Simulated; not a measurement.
BaS (rock salt, space group No. 225) under volume change, DFT-r²SCAN with PAW potentials, scaled uniformly.

| V (Å³/atom) | E − E(relaxed) (meV/atom) | P (GPa) | gap on the k-mesh (eV) |
|---|---|---|---|
| 30.172 | 44.2 | 5.17 | 2.42 |
| 31.167 | [?] | [?] | [?] |
| 32.162 | 4.4 | 1.45 | 2.53 |
| 33.156 | 0.0 | 0.00 | 2.58 |
| 34.151 | [?] | [?] | [?] |
| 35.146 | 15.0 | -2.28 | 2.65 |
| 36.140 | 32.0 | -3.17 | 2.68 |

Question: What belongs in the gaps?

Answer: 
- 31.167, E − E(relaxed) (meV/atom): 18.5
- 31.167, P (GPa): 3.15
- 31.167, gap on the k-mesh (eV): 2.48
- 34.151, E − E(relaxed) (meV/atom): 4.0
- 34.151, P (GPa): -1.24
- 34.151, gap on the k-mesh (eV): 2.62

Question: What does a third-order Birch–Murnaghan fit give for V₀, B₀ and B′?

Answer: V₀ = 33.15 Å³/atom, B₀ = 44.5 GPa, B′ = 4.4.

Question: How does the gap respond to pressure near equilibrium?

Answer: dE_g/d ln V ≈ 1.4 eV, so dE_g/dP = −(dE_g/d ln V)/B₀ ≈ -31 meV/GPa (for the gap sampled on this mesh).

Space group Fm-3m (rock salt). The cell was relaxed with r²SCAN under the symmetry of its start; phonons on a q-mesh show no instability. Scalar-relativistic: spin–orbit coupling is off unless named, which matters more the heavier the elements.

Potentials: the later of the program's two PAW sets.
